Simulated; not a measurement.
A starting guess for TeO2:

```xyz
12
Lattice="5.4423 0.0000 0.0000 0.0000 5.2436 0.0000 0.0000 0.0000 5.2529" Properties=species:S:1:pos:R:3 pbc="T T T"
Te     0.1633     1.4000     1.3132
Te     5.2790     3.8436     3.9397
Te     2.8844     3.8436     1.3132
Te     2.5579     1.4000     3.9397
O      1.9647     0.3566     0.5568
O      3.4776     4.8870     3.1833
O      4.6858     4.8870     0.5568
O      0.7565     0.3566     3.1833
O      1.2463     2.8158     0.0000
O      4.1960     2.4278     2.6265
O      3.9674     2.4278     0.0000
O      1.4749     2.8158     2.6265
```

Q: What pressure and largest force component does PBE (plane waves, PAW) find here?

A: 11.9 GPa and 0.62 eV/Å.

Q: Cell and atoms are relaxed under the start's symmetry. What changes?

A: The volume grows by 37.7 % and the energy changes by -306 meV/atom; space group Pbcn (from Pca2_1). Structure at the end of this first relaxation, on a coarse k-mesh:
```xyz
12
Lattice="5.8590 0.0000 0.0000 0.0000 6.6034 0.0000 0.0000 0.0000 5.3338" Properties=species:S:1:pos:R:3 pbc="T T T"
Te     0.6002     1.6509     1.5221
Te     5.2588     4.9525     4.1890
Te     3.5297     4.9525     1.5221
Te     2.3293     1.6509     4.1890
O      1.8909     0.5170     0.5951
O      3.9681     6.0864     3.2620
O      4.8203     6.0864     0.5951
O      1.0386     0.5170     3.2620
O      1.0383     2.7846    -0.2183
O      4.8206     3.8188     2.4486
O      3.9678     3.8188    -0.2183
O      1.8912     2.7846     2.4486
```

The cell is a constructed one: a structure type filled with these elements; neither database checked (COD, Materials Project) lists it. COD files the formula under space group No. 19, 61, 92, 136. Its standing as an ambient phase is unchecked. The cell was relaxed with PBE under the symmetry of its start; whether a distortion lowers the energy is not shown. Spin–orbit coupling is left out wherever it is not named.

Potentials: the earlier of the program's two PAW sets.
